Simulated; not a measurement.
An input:

Input:
```yaml
crystal:
  lattice:
    - [4.9019000317, 0.0, 0.0]
    - [-2.4509500158, 4.2451699543, 0.0]
    - [0.0, 0.0, 5.3988]
  atoms:
    - { symbol: O, position: [0.413, 0.2711, 0.2172] }
    - { symbol: O, position: [0.7289, 0.1419, 0.5505333333] }
    - { symbol: O, position: [0.8581, 0.587, 0.8838666667] }
    - { symbol: O, position: [0.2711, 0.413, 0.7828] }
    - { symbol: O, position: [0.1419, 0.7289, 0.4494666667] }
    - { symbol: O, position: [0.587, 0.8581, 0.1161333333] }
    - { symbol: Si, position: [0.4673, 0.0, 0.3333333333] }
    - { symbol: Si, position: [0.0, 0.4673, 0.6666666667] }
    - { symbol: Si, position: [0.5327, 0.5327, 0.0] }
kpoints:
  mp_grid: { grid: [6, 6, 5] }
basis: { xc_grid: 2 }
hamiltonian:
  xc: pbesol
  pseudopotentials: { kind: paw }
scf:
  occupations: { method: gaussian, width: 0.05 }
relax:
  f_tol: 0.02
  max_steps: 150
  cell: {}
output: { eigenvalues: true }
```

Q: How many symmetry operations and irreducible k-points will the run report?

A: 6 operations, 27 of 180 k-points.

Q: With a cutoff of 420 eV, how many plane waves at Γ?

A: 2197.

It took very roughly 2.2 core-minutes on shared server cores.

Space group P3_121. The cell was relaxed with PBEsol (later HSE06) under the symmetry of its start.

Potentials: the later of the program's two PAW sets.

The program is a plane-wave DFT code.
